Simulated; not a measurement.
With the unnamed program at the r²SCAN level (PAW), Si in the hexagonal phase (P6_3/mmc; Si on 4e, Si on 4f, Si on 4f) relaxes to a = 3.844 Å, c = 18.905 Å. Si on 4e has 4 nearest neighbours from 2.36 Å (tetrahedral); Si on 4f has 4 nearest neighbours from 2.35 Å (tetrahedral); Si on 4f has 4 nearest neighbours from 2.35 Å (tetrahedral).

It is gapped at this level: 0.77 eV (indirect). The valence maximum lies at Γ and the conduction minimum on the Γ–M line, 85 % of the way from Γ (6 equivalent valleys). HSE06 on the same cell gives 1.15 eV. Electrons at the band edge weigh 0.12, 1.2, 2.0 mₑ (principal values).

The bulk modulus is 96.7 GPa. The relaxed-ion elastic constants in GPa are C11 = 195, C12 = 54.6, C13 = 40.2, C33 = 212, C44 = 58.8. The elastic constants imply a Debye temperature near 656 K.

The start of the workflow was typed in or built on a structure type; the Crystallography Open Database copy checked does not list it. It is not the phase usual at ambient conditions (space group No. 227). The cell was relaxed with r²SCAN under the symmetry of its start; its stability against distortions is not shown here.

Potentials: the later of the program's two PAW sets.
